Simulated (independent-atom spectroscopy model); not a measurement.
**NdCoO₃: neutron scattering length density**

Material: NdCoO₃, density 7.785 g/cm³ (from a cell in the Crystallography Open Database). Computed from tabulated neutron scattering lengths and cross sections; absorption goes as the wavelength, and magnetic scattering is left out.

Input settings:

```yaml
task: "neutron"
elements: ["Nd", "Co", "O"]
counts: [1, 1, 3]
density: 7.785   # g/cm^3
wavelength: 2.5   # A
hydrogen: "none present"
```

Wavelength 2.5 Å.

```
Scattering length density                                : 5.15 × 10⁻⁶ Å⁻²
Critical q                                               : 0.0161 Å⁻¹
Absorption coefficient                                   : 2.28 cm⁻¹
Incoherent coefficient                                   : 0.261 cm⁻¹
N × coherent cross section (no crystal structure)        : 0.390 cm⁻¹
1/e length, absorption and incoherent                    : 3.94 mm
X-ray scattering length density at Cu Kα (rₑNΣf₁, Henke) : 55.5 × 10⁻⁶ Å⁻²
```
